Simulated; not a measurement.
Relaxing LiTi$_{8}$O$_{16}$

These are results of an electronic-structure code, DFT PBEsol, scalar-relativistic, plane waves, PAW, not measurements. (420 eV cutoff, 3×3×3 k-mesh, Gaussian smearing of 0.02 eV, no spin polarisation)

What was changed: Li interstitial, charge +1, atoms relaxed.

In a supercell of 25 atoms the defect feels its periodic images.

Spin polarisation was left out.

Command:

```bash
dft run input.yaml --threads 4 --pin off --max-ram 10240MiB --backend cpu --events-out ev --progress --plain --runs-dir out
```

Input:

```yaml
crystal:
  lattice:
    - [4.5912433035, -4.5912433035, 0.0]
    - [-4.5912433035, -4.5912433035, 0.0]
    - [0.0, 4.5912433035, -5.8780270541]
  atoms:
    - { symbol: Ti, position: [0.5, 0.0, 0.0] }
    - { symbol: Ti, position: [0.25, 0.75, 0.5] }
    - { symbol: Ti, position: [0.0, 0.5, 0.0] }
    - { symbol: Ti, position: [0.75, 0.25, 0.5] }
    - { symbol: Ti, position: [0.625, 0.625, 0.25] }
    - { symbol: Ti, position: [0.375, 0.375, 0.75] }
    - { symbol: Ti, position: [0.125, 0.125, 0.25] }
    - { symbol: Ti, position: [0.875, 0.875, 0.75] }
    - { symbol: O, position: [0.625, 0.9294394777, 0.25] }
    - { symbol: O, position: [0.375, 0.6794394777, 0.75] }
    - { symbol: O, position: [0.125, 0.4294394777, 0.25] }
    - { symbol: O, position: [0.875, 0.1794394777, 0.75] }
    - { symbol: O, position: [0.8044394777, 0.0, 0.0] }
    - { symbol: O, position: [0.5544394777, 0.75, 0.5] }
    - { symbol: O, position: [0.3044394777, 0.5, 0.0] }
    - { symbol: O, position: [0.0544394777, 0.25, 0.5] }
    - { symbol: O, position: [0.4455605223, 0.25, 0.5] }
    - { symbol: O, position: [0.1955605223, 1.0, 1.0] }
    - { symbol: O, position: [0.9455605223, 0.75, 0.5] }
    - { symbol: O, position: [0.6955605223, 0.5, 1.0] }
    - { symbol: O, position: [0.625, 0.3205605223, 0.25] }
    - { symbol: O, position: [0.375, 0.0705605223, 0.75] }
    - { symbol: O, position: [0.125, 0.8205605223, 0.25] }
    - { symbol: O, position: [0.875, 0.5705605223, 0.75] }
    - { symbol: Li, position: [0.7060642761, 0.6766077548, 0.8745533173] }
total_charge: 1
basis:
  ecutwfc: 420
  xc_grid: 2
kpoints:
  mp_grid: { grid: [3, 3, 3], shift: [0.0, 0.0, 0.0] }
hamiltonian:
  xc: pbesol
scf:
  occupations: { method: gaussian, width: 0.02 }
output:
  forces: true
  stress: false
  eigenvalues: true
  write_density: true
  write_potential: true
  elf: true
  volumetric_format: npy
relax:
  adjacent_minimum: "off"
  f_tol: 0.02
  max_steps: 60
```

F is the free energy.

Steps:

```tsv
step	F − F(1) (eV)	largest force component (eV/Å)
1	0.0000	3.055
2	-0.5345	1.409
3	-0.7193	0.297
4	-0.7879	0.272
5	-0.8234	0.247
6	-0.8362	0.161
7	-0.8486	0.039
8	-0.8466	0.108
9	-0.8521	0.018
10	-0.8520	0.052
11	-0.8529	0.035
12	-0.8536	0.011
13	-0.8537	0.023
14	-0.8539	0.013
```

Relaxed structure:

```yaml
crystal:
  lattice:
    - [4.59124, -4.59124, 0.00000]
    - [-4.59124, -4.59124, 0.00000]
    - [0.00000, 4.59124, -5.87803]
  atoms:
    - { symbol: Ti, position: [0.50073, 0.02415, 0.01081] }
    - { symbol: Ti, position: [0.27204, 0.74063, 0.50491] }
    - { symbol: Ti, position: [0.01156, 0.48580, 0.01081] }
    - { symbol: Ti, position: [0.73436, 0.26348, 0.50492] }
    - { symbol: Ti, position: [0.63300, 0.63981, 0.24415] }
    - { symbol: Ti, position: [0.34120, 0.35763, 0.74140] }
    - { symbol: Ti, position: [0.11265, 0.10352, 0.24416] }
    - { symbol: Ti, position: [0.90166, 0.88294, 0.74139] }
    - { symbol: O, position: [0.61759, 0.93341, 0.25100] }
    - { symbol: O, position: [0.36445, 0.68087, 0.75462] }
    - { symbol: O, position: [0.12507, 0.42713, 0.25548] }
    - { symbol: O, position: [0.87717, 0.17953, 0.74986] }
    - { symbol: O, position: [0.80133, 0.98852, 0.99654] }
    - { symbol: O, position: [0.56638, 0.74780, 0.51216] }
    - { symbol: O, position: [0.30935, 0.49424, 0.00768] }
    - { symbol: O, position: [0.04568, 0.23853, 0.49319] }
    - { symbol: O, position: [0.44728, 0.26350, 0.51217] }
    - { symbol: O, position: [0.19985, 0.01259, 0.00769] }
    - { symbol: O, position: [0.94903, 0.75378, 0.49318] }
    - { symbol: O, position: [0.69673, 0.50716, 0.99653] }
    - { symbol: O, position: [0.63193, 0.32747, 0.25547] }
    - { symbol: O, position: [0.37423, 0.06949, 0.74987] }
    - { symbol: O, position: [0.13493, 0.81675, 0.25102] }
    - { symbol: O, position: [0.89168, 0.57289, 0.75463] }
    - { symbol: Li, position: [0.66619, 0.66501, 0.83089] }
```

The run converged. Time: 3.2 min on 4 threads of Intel(R) Xeon(R) Platinum 8259CL CPU @ 2.50GHz (Skylake/Cascade Lake), with other jobs on the host, peak memory 1.2 GiB.